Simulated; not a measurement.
Density of states of a Zr7Ge8S8 cell (a crystal with Zr atoms taken out, relaxed), per eV and atom, broadened by Gaussian smearing of width 0.1 eV and averaged over bins of 0.4 eV, from 8 eV under the Fermi level at most up to where the solved bands end.

All numbers below come from DFT PBE, scalar-relativistic, plane waves, PAW.

Plane waves to 420 eV, a k mesh through Γ of 4×4×4 on the computed 23-atom cell and Gaussian smearing (0.10 eV); no spin polarisation.

```xyz
23
Lattice="-0.0025 -7.2365 0.0001 7.2443 0.0025 0.0011 0.0012 -0.0001 8.1667" Properties=species:S:1:pos:R:3 pbc="T T T"
Zr    7.2199   -1.8417    2.3314
Zr    7.2190   -5.4063    2.3329
Zr    3.6522   -1.8432    2.3317
Zr    3.6509   -5.4075    2.3306
Zr    1.8128   -3.6260    5.8212
Zr    1.8145   -0.0078    5.7883
Zr    5.4363   -0.0065    5.8210
Ge    7.2375   -0.0052    0.0193
Ge    7.2319   -3.6251    8.1088
Ge    3.6337   -0.0076    0.0189
Ge    3.6397   -3.6243    8.1069
Ge    1.8140   -1.8249    0.0190
Ge    1.8117   -5.4266    0.0190
Ge    5.4363   -1.8314    8.1074
Ge    5.4355   -5.4181    8.1074
S     3.6056   -1.7972    5.0666
S     3.6037   -5.4540    5.0660
S     0.0232   -1.7970    5.0659
S     0.0211   -5.4553    5.0670
S     1.8145   -0.0077    3.0758
S     1.8135   -3.6258    3.0944
S     5.4364   -0.0064    3.0948
S     5.4359   -3.6248    3.0944
```

| E − E_F (eV) | total | S 3p | Zr 4d | Ge 4p | Ge 4s |
| --- | --- | --- | --- | --- | --- |
| -7.85 | 0.182 | 0.003 | 0.015 | 0.064 | 0.096 |
| -7.45 | 0.150 | 0.002 | 0.015 | 0.032 | 0.099 |
| -7.05 | 0.036 | 0.000 | 0.004 | 0.004 | 0.028 |
| -6.65 | 0.004 | 0.000 | 0.000 | 0.001 | 0.002 |
| -6.25 | 0.212 | 0.008 | 0.024 | 0.071 | 0.105 |
| -5.85 | 0.220 | 0.126 | 0.037 | 0.026 | 0.004 |
| -5.45 | 0.727 | 0.462 | 0.129 | 0.066 | 0.011 |
| -5.05 | 0.476 | 0.284 | 0.081 | 0.066 | 0.006 |
| -4.65 | 0.507 | 0.241 | 0.083 | 0.105 | 0.050 |
| -4.25 | 0.416 | 0.197 | 0.073 | 0.091 | 0.027 |
| -3.85 | 0.771 | 0.448 | 0.177 | 0.091 | 0.015 |
| -3.45 | 0.805 | 0.479 | 0.169 | 0.113 | 0.012 |
| -3.05 | 0.898 | 0.518 | 0.177 | 0.152 | 0.018 |
| -2.65 | 0.628 | 0.298 | 0.126 | 0.165 | 0.021 |
| -2.25 | 0.498 | 0.249 | 0.110 | 0.110 | 0.010 |
| -1.85 | 0.366 | 0.109 | 0.092 | 0.143 | 0.009 |
| -1.45 | 0.757 | 0.189 | 0.241 | 0.281 | 0.019 |
| -1.05 | 0.605 | 0.141 | 0.204 | 0.226 | 0.013 |
| -0.65 | 0.401 | 0.092 | 0.148 | 0.136 | 0.011 |
| -0.25 | 0.288 | 0.054 | 0.107 | 0.105 | 0.011 |
| 0.15 | 0.187 | 0.017 | 0.092 | 0.057 | 0.013 |
| 0.55 | 0.178 | 0.017 | 0.092 | 0.048 | 0.013 |
| 0.95 | 0.252 | 0.022 | 0.151 | 0.040 | 0.023 |

The columns after the total are the largest Löwdin projections on the valence shells of the potentials, so they needn't add up, and the weight of a shell that a potential lacks goes to other orbitals. The cell has no gap on the mesh.

Cost: 2 runs of about 11 core-minutes in all (earlier runs that led there not counted), on Intel Xeon Platinum 8259CL (Skylake/Cascade Lake) (shared hosts).